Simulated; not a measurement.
Input file:

```yaml
crystal:
  lattice:
    - [4.3805074141, 0.0, 0.0692683645]
    - [0.0, 4.2521534341, 0.0]
    - [0.0692683645, 0.0, 4.3805074141]
  atoms:
    - { symbol: Ga, position: [0.0, 0.0, 0.0] }
    - { symbol: Ge, position: [0.0, 0.4173644501, 0.5] }
    - { symbol: Ge, position: [0.5, 0.0, 0.5] }
    - { symbol: Ge, position: [0.5, 0.5826355499, 0.0] }
basis:
  ecutwfc: 420
kpoints:
  mp_grid: { grid: [8, 10, 8] }
hamiltonian:
  xc: pbe
scf:
  occupations: { method: gaussian, width: 0.1 }
output:
  forces: true
  stress: true
  eigenvalues: true
```

It can be run as
```bash
dft run input.yaml --threads 1 --pin off --backend cpu --events-out ev --progress --plain --runs-dir out  # memory cap (--max-ram) not shown
```

These are results of an electronic-structure code, DFT PBE, scalar-relativistic, plane waves, PAW, not measurements.

From the run's log, abridged (final results; tables in files aren't shown):

```
SCF 1 converged in 7 iterations: F = -16666.969880 eV  dr2 = 9.03e-8
SCF converged after 7 iterations
Free energy (F): -16666.969880 eV
Harris-Foulkes:  -16666.969880 eV  (|F-HF|=2.33e-8)
Internal energy: -16666.959966 eV  (E = F + TS)
E sigma→0 (E₀):  -16666.964923 eV
Entropy (-TS):   -0.009914 eV (-2.479 meV/atom)
Fermi energy:    9.509139 eV
--- Per-component energies (eV) ---
  E_band       = -433.171059
  E_kinetic    = 442.501362
  E_local      = -8479.080150  (includes V_loc(G=0)·N_el)
  E_nonlocal   = 1667.219407
  E_hartree    = 3755.046255
  E_xc         = -294.666395
  E_vxc        = -249.615700  (∫ρ·V_xc dr)
  E_paw        = -8034.184399  (= ΣΔE_a)
  E_vpaw       = -1324.301603  (= ΣTr[D̂ρ^β])
  E_aug_tail   = 0.000726  (compensation charges beyond the density's cutoff)
  E_ewald      = -5723.796773
  E_smearing   = -0.009914  (= −TS)
--- Forces (eV/Å), atoms counted from 1 ---
  atom   1  Ga     0.00000000     0.00000000     0.00000000
  atom   2  Ge     0.00000000     0.02748034     0.00000000
  atom   3  Ge     0.00000000     0.00000000     0.00000000
  atom   4  Ge     0.00000000    -0.02748034     0.00000000
--- Stress (GPa, compression-positive) ---
       -2.334707       0.000000       0.468855
        0.000000      -1.137386       0.000000
        0.468855       0.000000      -2.334707
  P = ⅓ Tr σ = -1.9356 GPa (-19.356 kbar)
--- Band table (eV; the first three rows and the last of 126) ---
  k-point 0: bands = ["-15.0979", "-15.0979", "-15.0776", "-15.0774", "-15.0715", "-15.0139", "-15.0059", "-14.9880", "-14.9870", "-14.9779", "-14.9750", "-14.9620", "-14.9561", "-14.9468", "-14.9449", "-5.2179", "-5.2083", "-5.2022", "-5.1999", "-5.1930", "-2.5722", "3.2690", "4.2764", "5.9054", "5.9164", "6.2601", "7.2032", "11.3889", "12.0891", "12.1755", "13.0478", "13.3579", "13.3793"]
  k-point 1: bands = ["-15.0982", "-15.0962", "-15.0767", "-15.0749", "-15.0700", "-15.0134", "-15.0052", "-14.9882", "-14.9872", "-14.9792", "-14.9750", "-14.9636", "-14.9584", "-14.9479", "-14.9455", "-5.2166", "-5.2076", "-5.2029", "-5.2003", "-5.1943", "-2.4552", "2.7952", "4.0662", "5.6776", "6.0372", "6.9646", "7.8353", "10.5812", "11.3109", "12.4322", "12.8328", "12.9342", "13.4457"]
  k-point 2: bands = ["-15.0986", "-15.0907", "-15.0749", "-15.0700", "-15.0660", "-15.0113", "-15.0032", "-14.9904", "-14.9870", "-14.9817", "-14.9751", "-14.9680", "-14.9640", "-14.9521", "-14.9456", "-5.2139", "-5.2074", "-5.2036", "-5.2006", "-5.1972", "-2.1065", "1.6229", "4.1450", "5.7868", "6.4130", "7.3081", "9.4054", "9.6521", "10.1766", "11.4129", "11.9877", "13.3016", "13.7417"]
  k-point 125: bands = ["-15.0889", "-15.0811", "-15.0809", "-15.0707", "-15.0506", "-15.0073", "-14.9987", "-14.9936", "-14.9855", "-14.9847", "-14.9782", "-14.9764", "-14.9639", "-14.9604", "-14.9526", "-5.2276", "-5.2235", "-5.2140", "-5.1896", "-5.1834", "1.6832", "1.7502", "1.9075", "4.1882", "4.7470", "5.1864", "5.2008", "5.2306", "15.5655", "16.0835", "16.0865", "16.1856", "16.6019"]
```

The calculation finished and met its thresholds.

Timing: the PBE single point behind this (4 atoms in its input) took 53 s of wall time on one thread (processor not recorded). The program was a development build.
